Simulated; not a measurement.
According to DFT-PBE with PAW potentials, AlN in the rock salt structure (Fm-3m) relaxes to a = 4.071 Å. Al has 6 nearest neighbours from 2.04 Å (octahedral); N has 6 nearest neighbours from 2.04 Å (octahedral). Against the elements it lies at -1.19 eV/atom, with no fitted shifts.

It is gapped at this level: 4.44 eV (indirect). The valence maximum lies at Γ and the conduction minimum at X (3 equivalent valleys). The screened hybrid HSE06 puts the gap at 5.83 eV. The electron mass is 0.33, 0.33, 0.58 mₑ (principal values).

An equation-of-state fit gives a bulk modulus of 251 GPa. The relaxed-ion elastic constants in GPa are C11 = 422, C12 = 167, C44 = 305. The elastic constants imply a Debye temperature near 1180 K. Perturbation theory gives ε∞ = 5.19. Letting the ions move raises it to ε0 = 19.8. Born charges are Al +2.99, N -2.99 e. The phonon dispersion is stable (no imaginary branch). Without the LO–TO term the highest mode at Γ lies at 440 cm⁻¹. Bader charges are Al +2.49, N -2.49 e.

This is a known high-pressure phase of the composition, computed here at zero pressure and temperature. The PBE relaxation kept the symmetry of its start. The references are the lowest solids computed at this level, not always the standard phases (solids in place of the gases).

Potentials: the later of the program's two PAW sets.
